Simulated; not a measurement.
Does relaxation matter for the field gradients of MoS2 with Mn replacing Mo?

Start: a supercell of MoS2 (space group P6_3/mmc) built from a COD entry, with all atoms left at the host's positions.

```cif
data_MnMo7S16
_symmetry_space_group_name_H-M 'P-6m2'
_symmetry_Int_Tables_number 187
_cell_length_a 6.3380
_cell_length_b 6.3380
_cell_length_c 12.3240
_cell_angle_alpha 90.000
_cell_angle_beta 90.000
_cell_angle_gamma 120.000
loop_
_atom_site_label
_atom_site_type_symbol
_atom_site_symmetry_multiplicity
_atom_site_Wyckoff_symbol
_atom_site_fract_x
_atom_site_fract_y
_atom_site_fract_z
Mn Mn 1 a 0.0000 0.0000 0.0000
Mo2 Mo 3 j 0.0000 0.5000 0.0000
Mo5 Mo 3 k 0.1667 0.8333 0.5000
Mo8 Mo 1 f 0.6667 0.3333 0.5000
S9 S 2 g 0.0000 0.0000 0.3730
S10 S 6 n 0.0000 0.5000 0.3730
S13 S 6 n 0.1667 0.8333 0.8730
S16 S 2 i 0.6667 0.3333 0.8730
```

One atom of each set is listed.

All values are calculated (DFT, PBE, plane waves and PAW, scalar-relativistic, collinear spin, 420 eV cutoff, Γ-centred 4×4×2 k-points, Fermi–Dirac smearing 0.01 eV, cell charge -1), not measured. Start moments as typed (μB): 4 on each Mn, none on the rest.

The largest force at the start is 0.67 eV/Å. Relaxing the ions at fixed cell moves them by 0.084 Å at most (atom 21, S) and 0.043 Å rms. End positions:

Mn (0.0000, 0.0000, 0.0000)
Mo2 (0.9966, 0.4983, 0.0000)
Mo5 (0.1669, 0.8331, 0.5000)
Mo8 (0.6667, 0.3333, 0.5000)
S9 (0.0000, 0.0000, 0.3731)
S10 (0.0005, 0.5003, 0.3726)
S13 (0.1611, 0.8389, 0.8777)
S16 (0.6667, 0.3333, 0.8728)

```
site  moved (Å)              first shell before               first shell after  V_zz before (10²¹ V/m²)  η before
  Mn      0.000                   6 S at 2.41 Å                   6 S at 2.32 Å                    -0.41      0.00
 Mo2      0.019                   6 S at 2.41 Å                   6 S at 2.40 Å                    -7.28      0.29
 Mo5      0.002                   6 S at 2.41 Å                   6 S at 2.41 Å                    -7.54      0.01
 Mo8      0.000                   6 S at 2.41 Å                   6 S at 2.41 Å                    -7.28      0.00
  S9      0.001                  3 Mo at 2.41 Å                  3 Mo at 2.41 Å                    -5.28      0.00
 S10      0.006                  3 Mo at 2.41 Å                  3 Mo at 2.41 Å                    -5.21      0.00
 S13      0.084  2 Mo at 2.41 Å, 1 Mn at 2.41 Å  1 Mn at 2.32 Å, 2 Mo at 2.40 Å                    -4.27      0.37
 S16      0.002                  3 Mo at 2.41 Å                  3 Mo at 2.40 Å                    -4.88      0.00
```

Task: How do the gradients change?

Result: 

| site | V_zz after | η after | change of V_zz |
| --- | --- | --- | --- |
| Mn | 0.053 | 0.00 | +0.46 |
| Mo2 | -7.93 | 0.39 | -0.65 |
| Mo5 | -7.44 | 0.03 | +0.10 |
| Mo8 | -6.59 | 0.00 | +0.69 |
| S9 | -5.28 | 0.00 | 0.00 |
| S10 | -5.14 | 0.01 | +0.07 |
| S13 | -5.12 | 0.40 | -0.85 |
| S16 | -4.89 | 0.00 | -0.01 |

The largest change of V_zz is on S13, from -4.27 to -5.12. In per cent, |V_zz| changes by -9 to +9 on Mo, -1 to +20 on S (all sites that start above 2). V_zz changes sign on Mn (same axis). The electronic state changes along with the positions (absolute moment from 3.2 to 2.6 μB), so the changes aren't those of geometry alone.

The defect repeats with the cell of 24 atoms, so it feels its images: sites between two images don't show the values beside a lone defect, and zeros or small values of η there can come from the images' arrangement. Mo and S carry a gradient in the pure host already, so the values there aren't the defect's effect alone. A uniform background compensates the cell's charge. The defect cell has no gap above 0.1 eV on its mesh, so the values can hang on the smearing and the k-mesh. Without spin–orbit coupling (the program notes it for Mo) the gradients can shift by some per cent, and by up to a factor of two, as the program warns.
Before: The neighbours have not yet relaxed around the defect (largest force 0.67 eV/Å), so a real crystal will differ.
After: The relaxation keeps the site symmetry -6m2 of the start, so the impurity can't leave its site; a distortion that would localise the partly filled state isn't explored.

Of two timed runs behind this (inputs of 24 atoms), the shorter needed 69 s of wall time and the longer 2.7 min, on 4 threads of Arm Neoverse V1. Launch command: `dft run input.yaml --threads 4 --pin off --max-ram 8192MiB --backend cpu --events-out ev --progress --plain --runs-dir out`. The machines were shared, and the program was a development build.
